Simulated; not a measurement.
Ag:
```
CELL_PARAMETERS angstrom
      2.85217     0.00000     0.00000
     -1.42608     2.47005     0.00000
      0.00000     0.00000    31.00000
ATOMIC_POSITIONS crystal
  Ag 0.33333 0.66667 0.46011
  Ag 0.66667 0.33333 0.53989
```
Free-standing layer in the xy plane with vacuum along z and no interaction between images.

In-plane strain on the PBE-relaxed layer, atoms relaxed; DFT-PBE with PAW potentials. Strained cells keep their symmetry and size, so buckling under compression is not allowed; words on stability below refer to the unstrained layer.

| strain x / y (%) | ΔE (meV/atom) | tension xx (N/m) | tension yy (N/m) | thickness (Å) | work function (eV) |
|---|---|---|---|---|---|
| -4 / -4 | 46.9 | -5.95 | -5.95 | 2.60 | 4.66 |
| -2 / -2 | (withheld) | (withheld) | (withheld) | (withheld) | (withheld) |
| -1 / 0 | 0.9 | -0.85 | -0.34 | 2.49 | 4.67 |
| 0 / 0 | 0.0 | 0.00 | 0.00 | 2.47 | 4.66 |
| 1 / 0 | 0.8 | 0.74 | 0.32 | 2.46 | 4.65 |
| 2 / 2 | 9.0 | 1.92 | 1.92 | 2.42 | 4.62 |
| 4 / 4 | (withheld) | (withheld) | (withheld) | (withheld) | (withheld) |

Question: Fill in the missing entries.

Answer: 
- 4 / 4, ΔE (meV/atom): 33.2
- 4 / 4, tension xx (N/m): 3.36
- 4 / 4, tension yy (N/m): 3.36
- 4 / 4, thickness (Å): 2.38
- 4 / 4, work function (eV): 4.57
- -2 / -2, ΔE (meV/atom): 10.8
- -2 / -2, tension xx (N/m): -2.62
- -2 / -2, tension yy (N/m): -2.62
- -2 / -2, thickness (Å): 2.53
- -2 / -2, work function (eV): 4.69

Space group P-3m1 (buckled honeycomb). The layer was typed in or built on a layer type; whether it exists free-standing was not checked. Symmetry was held in the PBE relaxation; whether a distortion lowers the energy is not shown. No spin polarisation was allowed.

Potentials: the later of the program's two PAW sets.
